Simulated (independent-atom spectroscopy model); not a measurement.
Rb₃ErV₂O₈: ion backscattering

Material: Rb₃ErV₂O₈, density 4.291 g/cm³ (from a DFT-relaxed cell). Calculated for a thin film: kinematic factor at the mean atomic weight, Rutherford cross section in the laboratory frame with L'Ecuyer screening, area = atoms × cross section. Energy loss, isotope splitting and nuclear resonances are left out, resolution is ideal, and atoms about as light as the ion give no peak.

Input settings:

```yaml
task: "rbs"
elements: ["Rb", "Er", "V", "O"]
counts: [3, 1, 2, 8]
density: 4.291   # g/cm^3
ion: "H"
ion_energy: 0.3   # MeV
scattering_angle: 160   # deg
```

Conditions: 0.3 MeV ¹H ions, scattering angle 160°.

```
energy (keV)  assignment  relative intensity  kinematic factor  cross section (b/sr)
       234.9           O                11.5            0.7830                 0.970
       277.8           V                23.7            0.9262                  8.00
       286.6          Rb                91.1            0.9553                  20.5
       293.1          Er               100.0            0.9769                  67.6
```

Q: How do the shares of the listed intensity compare with the atomic fractions?

A: Er: 44.2 % of the intensity, 7.1 % of the atoms; Rb: 40.3 % of the intensity, 21.4 % of the atoms; V: 10.5 % of the intensity, 14.3 % of the atoms; O: 5.1 % of the intensity, 57.1 % of the atoms. The Rutherford cross section grows roughly as Z².
